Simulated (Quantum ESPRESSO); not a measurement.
Field gradients of Cs2HfF6 from PBE PAW (JTH datasets; density from pw.x of a modified build of Quantum ESPRESSO, gradients reconstructed from it by a script), 22.5 Ha, k-mesh 4×4×5 through Γ:

```yaml
crystal:
  lattice:
    - [6.36074, 0.00000, 0.00000]
    - [-3.18037, 5.50856, 0.00000]
    - [0.00000, 0.00000, 4.97032]
  atoms:
    - { symbol: Cs, position: [0.33333, 0.66667, 0.69548] }
    - { symbol: Cs, position: [0.66667, 0.33333, 0.30452] }
    - { symbol: Hf, position: [0.00000, 0.00000, 0.00000] }
    - { symbol: F, position: [0.85092, 0.14908, 0.78519] }
    - { symbol: F, position: [0.14908, 0.85092, 0.21481] }
    - { symbol: F, position: [0.85092, 0.70185, 0.78519] }
    - { symbol: F, position: [0.14908, 0.29815, 0.21481] }
    - { symbol: F, position: [0.29815, 0.14908, 0.78519] }
    - { symbol: F, position: [0.70185, 0.85092, 0.21481] }
```
The cell was made here from a computed Materials Project entry: F4 and its equivalents moved by 0.04 Å along (0.48, -0.27, 0.84), space group kept. The parent is Cs2HfF6 in P-3m1; whether this form has been observed was not checked. Stability against distortions was not tested. The run has no spin polarisation.

Vzz is the sum of three terms, each taken along its main axis: the smooth valence density, the ions (nucleus and frozen core) with the augmentation charges of all other spheres, and the all-electron minus smooth density in the atom's own sphere. The split hangs on the datasets.  Cores are frozen. Against all-electron runs on small test molecules, this scheme's |Vzz| missed by −6 to +4 % (−29 % in KF) on F. Cs, Hf had no test against all-electron runs. Spin–orbit coupling is left out, a limit on Cs, Hf.

```csv
site,smooth valence density,ions and other spheres,own sphere,Vzz (a.u.)
"Cs (atoms 1, 2)",0.034,-0.035,…,…
Hf (atom 3),0.060,-0.056,…,…
"F (atoms 4, 5, 6, 7, 8, 9)",-0.243,0.297,…,…
```

Task: What belongs in the gaps?

Result: 
- Cs (atoms 1, 2), own sphere: -0.059
- Cs (atoms 1, 2), Vzz (a.u.): -0.059
- Hf (atom 3), own sphere: 1.281
- Hf (atom 3), Vzz (a.u.): 1.285
- F (atoms 4, 5, 6, 7, 8, 9), own sphere: 0.129
- F (atoms 4, 5, 6, 7, 8, 9), Vzz (a.u.): 0.183
